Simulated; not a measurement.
Relaxed SnTe (rock salt):

```xyz
2
Lattice="0.0000 3.1856 3.1856 3.1856 0.0000 3.1856 3.1856 3.1856 0.0000" Properties=species:S:1:pos:R:3 pbc="T T T"
Te     0.0000     0.0000     0.0000
Sn     3.1856     3.1856     3.1856
```

Calculation: r2SCAN (plane waves to 500 eV, PAW, scalar-relativistic). k mesh 10×10×10 (Γ-centred), Fermi-Dirac smearing 0.05 eV. SnTe was relaxed with its symmetry unable to fall. Spin-orbit coupling is left out, though Te is heavy. The PAW data are the program's earlier set.

One atom of the cell was then moved (with its periodic images), all else fixed, and the forces (eV/Å) came out as:

```csv
atom,Fx,Fy,Fz
Te1,0.253,0.253,0.253
Sn2,-0.253,-0.253,-0.253
```

With two atoms only their relative shift counts; take Te1 as fixed.

Q: Which atom was moved, and by which vector (Å)?

A: Sn2, by (0.22, 0.22, 0.22), 0.38 Å in all.

(A displaced cell: forces are minus the slopes of the energy, force constants its curvatures, and phonons follow from these.)
